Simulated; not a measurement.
Input:

Input:
```yaml
crystal:
  lattice:
    - [2.8633364949, 0.0, 0.0]
    - [-1.4316682474, 2.4797221442, 0.0]
    - [0.0, 0.0, 13.3290649709]
  atoms:
    - { symbol: Al, position: [0.6666666667, 0.3333333333, 0.25] }
    - { symbol: Al, position: [0.3333333333, 0.6666666667, 0.75] }
    - { symbol: Ru, position: [0.3333333333, 0.6666666667, 0.4044220867] }
    - { symbol: Ru, position: [0.6666666667, 0.3333333333, 0.5955779133] }
    - { symbol: Ru, position: [0.6666666667, 0.3333333333, 0.9044220867] }
    - { symbol: Ru, position: [0.3333333333, 0.6666666667, 0.0955779133] }
    - { symbol: C, position: [0.0, 0.0, 0.5] }
    - { symbol: C, position: [0.0, 0.0, 0.0] }
kpoints:
  mp_grid: { grid: [16, 16, 3] }
  band_path:
    path:
      - [[0.0, 0.0, 0.0], [0.5, 0.0, 0.0], [0.3333333333, 0.3333333333, 0.0], [0.0, 0.0, 0.0], [0.0, 0.0, 0.5], [0.5, 0.0, 0.5], [0.3333333333, 0.3333333333, 0.5], [0.0, 0.0, 0.5]]  # Γ-M-K-Γ-A-L-H-A
      - [[0.5, 0.0, 0.5], [0.5, 0.0, 0.0]]  # L-M
      - [[0.3333333333, 0.3333333333, 0.5], [0.3333333333, 0.3333333333, 0.0]]  # H-K
    npoints: 12
basis: { xc_grid: 2 }
hamiltonian:
  xc: pbesol
  pseudopotentials: { kind: paw }
scf:
  n_extra_bands: 16
  convergence: { dr2_threshold: 0.0000000001 }
  occupations: { method: gaussian, width: 0.05 }
checkpoint: { write: metal.run }
output:
  forces: true
  stress: true
  eigenvalues: true
  cutoff_correction: 700 eV
  dos:
    e_range: [-15.0, 12.0]
    de: 0.05
    nscf_kmesh: { grid: [25, 25, 5] }
    projected: { site_lists: { cell: [Al, C, Ru] } }
```

Output (shortened):

```
Pseudopotential: Al, paw, valence charge 3
Pseudopotential: Ru, paw, valence charge 16
Pseudopotential: C, paw, valence charge 4
Functional definition: PBEsol
Crystal: 8 atoms, lattice volume = 94.640 Å³
Basis set: ecut = 420 eV, 1857 PW (Γ), exchange–correlation on 40×40×180 points (8 copies of the dense FFT grid, shifted against one another)
Bands: 55, of which v1, the nominal top of the filled ones, is band 39 counted from 1 (38 counted from 0)
Symmetry: 24 space group operations
Space group: P63/mmc (ITA 194), of the structure as read, at distance tolerance 4.6e-5 Å
k-points: 60 of 768
SCF iter   1: F=—  HF=-24808.227835 eV  |F-HF|=—  |Δ(HF+E_count)|=         —  Δρ=1.16e-2  dr2=1.31e-1  ethr=1.77e-3  ⟨swp⟩=5.4  Hψ=12284  notcnv=0  defer=134
preconditioner: auto → Kerker (q_TF=auto, 2.642 Å⁻¹)
SCF iter   2: F=—  HF=-24808.210137 eV  |F-HF|=—  |Δ(HF+E_count)|=   1.77e-2  Δρ=6.55e-3  dr2=4.34e-2  ethr=1.68e-4  ⟨swp⟩=1.7  Hψ=4008  notcnv=0  defer=289
SCF iter   3: F=—  HF=-24808.201205 eV  |F-HF|=—  |Δ(HF+E_count)|=   8.93e-3  Δρ=5.39e-4  dr2=2.35e-4  ethr=5.57e-5  ⟨swp⟩=2.0  Hψ=4667  notcnv=0  defer=289
SCF iter   4: F=—  HF=-24808.201178 eV  |F-HF|=—  |Δ(HF+E_count)|=   2.65e-5  Δρ=9.11e-5  dr2=5.25e-6  ethr=3.01e-7  ⟨swp⟩=2.3  Hψ=4642  notcnv=0  defer=289
SCF iter   5: F=—  HF=-24808.201233 eV  |F-HF|=—  |Δ(HF+E_count)|=   5.48e-5  Δρ=2.29e-5  dr2=8.20e-7  ethr=6.73e-9  ⟨swp⟩=2.2  Hψ=4452  notcnv=0  defer=289
SCF iter   6: F=—  HF=-24808.201233 eV  |F-HF|=—  |Δ(HF+E_count)|=   1.35e-7  Δρ=7.07e-6  dr2=3.94e-8  ethr=1.05e-9  ⟨swp⟩=2.4  Hψ=4200  notcnv=0  defer=289
SCF iter   7: F=—  HF=-24808.201233 eV  |F-HF|=—  |Δ(HF+E_count)|=   6.55e-9  Δρ=1.77e-6  dr2=8.64e-9  ethr=5.05e-11  ⟨swp⟩=2.5  Hψ=5262  notcnv=0  defer=289
SCF iter   8: F=—  HF=-24808.201233 eV  |F-HF|=—  |Δ(HF+E_count)|=   1.86e-9  Δρ=4.78e-7  dr2=1.67e-10  ethr=1.11e-11  ⟨swp⟩=2.0  Hψ=3539  notcnv=0  defer=289
SCF iter   9: F=-24808.201233 eV  HF=-24808.201233 eV  |F-HF|=7.28e-12  |Δ(HF+E_count)|=  1.46e-11  Δρ=8.45e-8  dr2=8.02e-12  ethr=1.00e-12  ⟨swp⟩=10.0  Hψ=14008  notcnv=0
SCF 1 converged in 9 iterations: F = -24808.201233 eV  dr2 = 8.02e-12
NSCF: frozen V_eff on 111 k-points
NSCF: frozen V_eff on 195 k-points
SCF converged after 9 iterations
Free energy (F): -24808.201233 eV
Harris-Foulkes:  -24808.201233 eV  (|F-HF|=7.28e-12)
Internal energy: -24808.193128 eV  (E = F + TS)
E sigma→0 (E₀):  -24808.197180 eV
Entropy (-TS):   -0.008105 eV (-1.013 meV/atom)
Estimated correction to a cutoff of 700 eV: -0.016882 eV
Fermi energy:    18.002698 eV
--- Per-component energies (eV) ---
  E_band       = -420.457835
  E_kinetic    = 2289.444861
  E_local      = -8452.028016  (includes V_loc(G=0)·N_el)
  E_nonlocal   = 1459.777466
  E_hartree    = 3165.417712
  E_xc         = -935.209988
  E_vxc        = -1135.860951  (∫ρ·V_xc dr)
  E_paw        = -14699.802654  (= ΣΔE_a)
  E_vpaw       = -912.625874  (= ΣTr[D̂ρ^β])
  E_aug_tail   = -0.000851  (compensation charges beyond the density's cutoff)
  E_ewald      = -7636.885321
  E_core_change = 1.093663  (= ΣΔE_core)
  E_smearing   = -0.008105  (= −TS)
  E_closure    =  0.000000  (closes the sum)
  Σ components = -24808.201233   (vs F -24808.201233, Δ=0.00e0)
  [band-id]    e_kinetic+e_local+e_nonlocal+2·e_hartree+e_vxc+e_vpaw+e_augmentation_tail = -420.457940   (vs E_band -420.457835, Δ=-1.05e-4)
--- Forces (eV/Å), atoms counted from 1 ---
  atom   1  Al     0.00000000     0.00000000     0.00000000
  atom   2  Al     0.00000000     0.00000000     0.00000000
  atom   3  Ru     0.00000000     0.00000000    -0.00055593
  atom   4  Ru     0.00000000     0.00000000     0.00055593
  atom   5  Ru     0.00000000     0.00000000    -0.00055593
  atom   6  Ru     0.00000000     0.00000000     0.00055593
  atom   7  C      0.00000000     0.00000000     0.00000000
  atom   8  C      0.00000000     0.00000000     0.00000000
  max |Σ_I F_I| component: 1.39e-17 eV/Å
--- Stress (GPa, compression-positive) ---
        0.006098       0.000000       0.000000
        0.000000       0.006098       0.000000
        0.000000       0.000000      -0.027231
  P = ⅓ Tr σ = -0.0050 GPa (-0.050 kbar)
--- Band table (eV; the first three rows and the last of 60) ---
  k-point 0: bands = ["-54.8967", "-54.8966", "-54.8758", "-54.8757", "-25.0255", "-25.0218", "-24.8152", "-24.8115", "-24.7638", "-24.7638", "-24.7638", "-24.7638", "-24.7477", "-24.7477", "-24.7476", "-24.7476", "4.2614", "4.3556", "8.2604", "9.0317", …
  k-point 1: bands = ["-54.8967", "-54.8967", "-54.8757", "-54.8757", "-25.0246", "-25.0227", "-24.8143", "-24.8124", "-24.7638", "-24.7638", "-24.7638", "-24.7638", "-24.7477", "-24.7477", "-24.7477", "-24.7477", "4.2841", "4.3311", "8.4019", "8.7587", …
  k-point 2: bands = ["-54.8944", "-54.8943", "-54.8738", "-54.8737", "-25.0215", "-25.0180", "-24.8153", "-24.8117", "-24.7812", "-24.7810", "-24.7690", "-24.7689", "-24.7648", "-24.7647", "-24.7511", "-24.7511", "4.3270", "4.4159", "8.3589", "9.0788", …
  k-point 59: bands = ["-54.8246", "-54.8245", "-54.8229", "-54.8229", "-25.1334", "-25.1333", "-25.1034", "-25.1032", "-25.0654", "-25.0652", "-25.0409", "-25.0408", "-24.8295", "-24.8285", "-24.8143", "-24.8133", "6.1535", "6.1545", "11.0442", "11.0907", …
```

Cost: around 60 core-seconds (rough) on shared cores.

Space group P6_3/mmc. The start of the workflow was typed in or built on a structure type; neither database checked (COD, Materials Project) lists it. Its standing as an ambient phase is unchecked. Symmetry was held in the PBEsol relaxation; whether a distortion lowers the energy is not shown. The run is not spin-polarised. Scalar-relativistic: spin–orbit coupling is off unless named, which matters more the heavier the elements.

Potentials: the later of the program's two PAW sets.

The program is a plane-wave DFT code.
